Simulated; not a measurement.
SiMo$_{2}$C:
```
CELL_PARAMETERS angstrom
      3.07073     0.00000     0.00000
     -1.53536     2.65933     0.00000
      0.00000     0.00000    12.33595
ATOMIC_POSITIONS crystal
  Si 0.66667 0.33333 0.25000
  Si 0.33333 0.66667 0.75000
  Mo 0.66667 0.33333 0.90689
  Mo 0.33333 0.66667 0.09311
  Mo 0.33333 0.66667 0.40689
  Mo 0.66667 0.33333 0.59311
  C  0.00000 0.00000 0.00000
  C  0.00000 0.00000 0.50000
```

Relaxed with PBEsol. Special points in fractions of this cell's reciprocal vectors: Γ (0.000, 0.000, 0.000); M (0.500, 0.000, 0.000); K (0.333, 0.333, 0.000); A (0.000, 0.000, 0.500); L (0.500, 0.000, 0.500); H (0.333, 0.333, 0.500).

List the band energies nearest the Fermi level at these points for plane-wave PAW PBEsol with spin–orbit coupling.

In eV from the Fermi level; about four levels below and three above (degenerate sets whole), none deeper than 8.9 eV; points with the same levels are listed once.

```csv
k,below,above
Γ,-0.60 -0.60 -0.55 -0.55,0.48 0.48 0.49 0.49
M,-3.08 -3.08 -0.89 -0.89,0.30 0.30 0.34 0.34
K,-0.57 -0.57 -0.47 -0.47,0.38 0.38 0.39 0.39
A,-0.75 -0.75 -0.75 -0.75,0.65 0.65 0.65 0.65 0.65 0.65 0.65 0.65
L,-0.48 -0.48 -0.48 -0.48,0.64 0.64 0.64 0.64
H,-0.65 -0.65 -0.56 -0.56,0.78 0.78 0.80 0.80
```

Space group P6_3/mmc. The start of the workflow was typed in or built on a structure type; neither database checked (COD, Materials Project) lists it. Whether it is the stable phase at ambient conditions was not checked. The PBEsol relaxation kept the symmetry of its start; whether a distortion lowers the energy is not shown. The run is not spin-polarised.

Potentials: the earlier of the program's two PAW sets. The files were generated under PBE; for other functionals the program regenerates the frozen cores, and for LDA and PBEsol the local potential too.
